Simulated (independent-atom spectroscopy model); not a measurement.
Simulated: angle-resolved photoelectron peak ratio of a uniform film on a substrate, with effective attenuation lengths from TPP-2M inelastic mean free paths (nominal band gaps) corrected for elastic scattering by the single-scattering albedo, Dirac-Hartree-Slater cross sections, magic-angle geometry in the dipole approximation. Angles are from the surface normal. Film Sc (2.76 g/cm³) on Al₂O₃ (3.95 g/cm³), photon energy 1486.7 eV, peaks Sc 2p3/2 (film) and O 1s (substrate).

Attenuation lengths: 2.45 nm for the film peak in the film, 2.19 nm for the substrate peak in the film and 2.06 nm in the substrate.

Q: The model is R = R∞·[1 − exp(−d/(L_f cos θ))]/exp(−d/(L_s cos θ)), with L_f and L_s the lengths of the film and substrate peaks in the film, and R∞ = 0.8906 the ratio of the two bulk signals. How thick is the film?

```tsv
emission angle (°)	film/substrate ratio
0	16.2
10	17.0
20	19.8
30	26.3
40	41.8
45	58.3
50	89.4
55	157
```

A: d = 6.5 nm. At normal emission 1 − exp(−d/L_f) = 0.930 and exp(−d/L_s) = 0.0511, which gives R ≈ 16.2.
